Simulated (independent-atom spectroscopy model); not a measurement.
**Angle-resolved photoemission from 2.3 nm TiO₂ on SiO₂**

Simulated: angle-resolved photoelectron peak ratio of a uniform film on a substrate, with effective attenuation lengths from TPP-2M inelastic mean free paths (nominal band gaps) corrected for elastic scattering by the single-scattering albedo, Dirac-Hartree-Slater cross sections, magic-angle geometry in the dipole approximation. Angles are from the surface normal. Film TiO₂ (3.99 g/cm³) on SiO₂ (2.2 g/cm³), photon energy 9251.7 eV, peaks Ti 1s (film) and Si 1s (substrate).

Attenuation lengths: 6.52 nm for the film peak in the film, 10.5 nm for the substrate peak in the film and 15.2 nm in the substrate.

The ratio is R = R∞·[1 − exp(−d/(L_f cos θ))]/exp(−d/(L_s cos θ)), with L_f and L_s the first two lengths and R∞ = 3.150 the ratio of the bulk signals, which holds the third.

```
emission angle (°)  film/substrate ratio
                 0                  1.17
                10                  1.18
                20                  1.24
                30                  1.36
                40                  1.55
                45                  1.69
                50                  1.87
                55                  2.12
```
